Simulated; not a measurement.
A relaxation computed with an electronic-structure code, from input to last step.

```yaml
crystal:
  lattice:
    - [4.2412967585, 0.0, 0.0]
    - [-2.1206483793, 3.6730707379, 0.0]
    - [0.0, 0.0, 4.8269458658]
  atoms:
    - { symbol: Ba, position: [0.0, 0.0, 0.0] }
    - { symbol: Si, position: [0.6666666667, 0.3333333333, 0.5] }
    - { symbol: Cu, position: [0.3333333333, 0.6666666667, 0.5] }
basis:
  ecutwfc: 420
kpoints:
  mp_grid: { grid: [12, 12, 10] }
hamiltonian:
  xc: pbe
scf:
  occupations: { method: gaussian, width: 0.1 }
output:
  forces: true
  stress: true
  eigenvalues: true
relax:
  adjacent_minimum: "off"
  f_tol: 0.01
  max_steps: 60
  cell: { stress_tol: 0.1 }
```

```bash
dft run input.yaml --threads 1 --pin off --max-ram 1331MiB --backend cpu --events-out ev --progress --plain --runs-dir out
```

The calculation used an electronic-structure code, DFT PBE, scalar-relativistic, plane waves, PAW.

Of 5 frames 4 are shown, positions in Å and forces in eV/Å; the SCF threshold varies from step to step. Steps run on the plane waves of an earlier cell, with a Pulay correction in the pressure. The basis is chosen afresh for the last frame, the zero of the energies, and at times for earlier ones too; energy and pressure step there, also at an unchanged geometry.

```xyz
3
Lattice="4.2413 0.0000 0.0000 -2.1206 3.6731 0.0000 0.0000 0.0000 4.8269" Properties=species:S:1:pos:R:3:forces:R:3 pbc="T T T" step=1 free_energy_over_end_meV_per_atom=9.65 pressure_GPa=0.36
Ba    0.0000    0.0000    0.0000    0.0000    0.0000    0.0000
Si    2.1206    1.2244    2.4135    0.0000    0.0000    0.0000
Cu    0.0000    2.4487    2.4135    0.0000    0.0000    0.0000
3
Lattice="4.2150 0.0000 0.0000 -2.1075 3.6503 0.0000 0.0000 0.0000 4.9842" Properties=species:S:1:pos:R:3:forces:R:3 pbc="T T T" step=2 free_energy_over_end_meV_per_atom=1.35 pressure_GPa=-0.52
Ba    0.0000    0.0000    0.0000    0.0000    0.0000    0.0000
Si    2.1075    1.2168    2.4921    0.0000    0.0000    0.0000
Cu    0.0000    2.4335    2.4921    0.0000    0.0000    0.0000
3
Lattice="4.1723 0.0000 0.0000 -2.0862 3.6133 0.0000 0.0000 0.0000 5.0284" Properties=species:S:1:pos:R:3:forces:R:3 pbc="T T T" step=3 free_energy_over_end_meV_per_atom=0.08 pressure_GPa=0.11
Ba    0.0000    0.0000    0.0000    0.0000    0.0000    0.0000
Si    2.0862    1.2044    2.5142    0.0000    0.0000    0.0000
Cu    0.0000    2.4089    2.5142    0.0000    0.0000    0.0000
3
Lattice="4.1803 0.0000 0.0000 -2.0902 3.6203 0.0000 0.0000 0.0000 5.0195" Properties=species:S:1:pos:R:3:forces:R:3 pbc="T T T" step=5 free_energy_over_end_meV_per_atom=0.00 pressure_GPa=0.00
Ba    0.0000    0.0000    0.0000    0.0000    0.0000    0.0000
Si    2.0902    1.2068    2.5097    0.0000    0.0000    0.0000
Cu    0.0000    2.4135    2.5097    0.0000    0.0000    0.0000
```

The PBE cell relaxation behind this (3 atoms in its input) needed 2.2 min of wall time on one thread (processor not recorded). The program was a development build.
